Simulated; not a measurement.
The relaxed structure here is a generated cell of ReC: the first start was made by placing the elements on the sites of a structure type, and the end was not matched to a known phase here, so it may be hypothetical.

The end point of a relaxation of ReC. Space group P6₃/mmc (No. 194), NiAs type. All values below come from PBEsol (plane waves to 420 eV, PAW, scalar-relativistic).

```xyz
4
Lattice="2.8515 0.0000 0.0000 -1.4258 2.4695 0.0000 0.0000 0.0000 5.6167" Properties=species:S:1:pos:R:3 pbc="T T T"
Re     0.0000     0.0000     0.0000
Re     0.0000     0.0000     2.8084
C      0.0000     1.6463     1.4042
C      1.4258     0.8232     4.2126
```

```json
{
 "volume_per_atom": "9.89 Å³",
 "band_gap": "zero (metallic)",
 "Density of states at the Fermi level": "about 0.41 states/eV/atom (0.05 eV Fermi–Dirac broadening, 19×19×8 k-mesh)",
 "shortest_distances": "C–Re 2.16 Å; Re–Re 2.81 Å; C–C 2.85 Å",
 "k-mesh": "19×19×8"
}
```

No spin polarisation in the result.

The run could not lose the symmetry of its start; a randomly shaken copy of 8 atoms returns to this structure.

All atoms sit on sites fixed by symmetry, so only the cell could relax.
